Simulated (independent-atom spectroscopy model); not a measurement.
Model calculation of the specular X-ray reflectivity by Parratt recursion with Névot-Croce roughness and Henke factors; no beam divergence or background; θ is the grazing angle of incidence, not 2θ. Photon energy 8047.8 eV (λ = 1.5406 Å).

**Question.** A film of MgO lies on Si (density 2.33 g/cm³, roughness 0.63 nm). What thickness, density and surface roughness give this curve?

(θ (°), log₁₀ R): (0.100, 0.00), (0.150, -0.01), (0.200, -0.01), (0.250, -0.07), (0.300, -0.52), (0.350, -1.72), (0.400, -1.42), (0.450, -1.75), (0.500, -2.48), (0.550, -2.32), (0.600, -2.27), (0.650, -2.65), (0.700, -3.13), (0.750, -2.90), (0.800, -2.87), (0.850, -3.19), (0.900, -3.59), (0.950, -3.39), (1.000, -3.33), (1.050, -3.58), (1.100, -3.96), (1.150, -3.83), (1.200, -3.73), (1.250, -3.91), (1.300, -4.25), (1.350, -4.22), (1.400, -4.09), (1.450, -4.21), (1.500, -4.50), (1.550, -4.56), (1.600, -4.43), (1.650, -4.49), (1.700, -4.72), (1.750, -4.85), (1.800, -4.75), (1.850, -4.77), (1.900, -4.95), (1.950, -5.10), (2.000, -5.06), (2.050, -5.04), (2.100, -5.17), (2.150, -5.33), (2.200, -5.34), (2.250, -5.32), (2.300, -5.40), (2.350, -5.55), (2.400, -5.60), (2.450, -5.59), (2.500, -5.64), (2.550, -5.76)

**Answer.** The curve was made with thickness 20.6 nm, density 3.51 g/cm³ and roughness 0.34 nm. In a fit the fringe spacing fixes the thickness, the fringe contrast, and the critical angle where the film's is the higher one, the density, and the decay at high angle the roughness. Three successive clear minima on this grid, from 1.75° to 2.2°, give λ/(2Δsin θ) ≈ 20 nm without a refraction correction.
